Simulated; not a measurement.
The relaxed structure here is a generated cell of GaSb: the first start was made by a random draw of sites in a space group, and the end was not matched to a known phase here, so it may be hypothetical. Known forms of GaSb include space group No. 216.

A relaxed structure of GaSb. Computed with PBEsol (plane waves to 420 eV, PAW, scalar-relativistic).

```
CELL_PARAMETERS angstrom
      4.01081     0.00000     0.00000
      0.00000     4.01081     0.00000
      0.00000     0.00000     2.95313
ATOMIC_POSITIONS crystal
  Ga 0.00000 0.00000 0.50000
  Sb 0.50000 0.50000 0.50000
```

Task: Find the space group and the Wyckoff positions (tolerance 0.01 Å).

Result: Space group P4/mmm (No. 123); a = b = 4.0108 Å, c = 2.9531 Å, α = β = γ = 90.00°

```
atom  site  symmetry       x       y       z
----  ----  --------  ------  ------  ------
Ga      1b     4/mmm  0.0000  0.0000  0.5000
Sb      1d     4/mmm  0.5000  0.5000  0.5000
```

Task: Give the shortest distances between elements (the closest pairs, up to four, under 3.6 Å).

Result: Ga–Sb 2.84 Å; Ga–Ga 2.95 Å; Sb–Sb 2.95 Å.

| Quantity | Result |
|---|---|
| Volume per atom | 23.75 Å³ |
| Band gap | zero (metallic) |
| Density of states at the Fermi level | about 0.44 states/eV/atom (0.05 eV Fermi–Dirac broadening, 12×12×16 k-mesh) |

No spin polarisation in the result.

The run could not lower the symmetry of its start; a shaken copy of this end point relaxes with PBEsol to Imm2 (No. 44), 0.08 eV/atom lower.
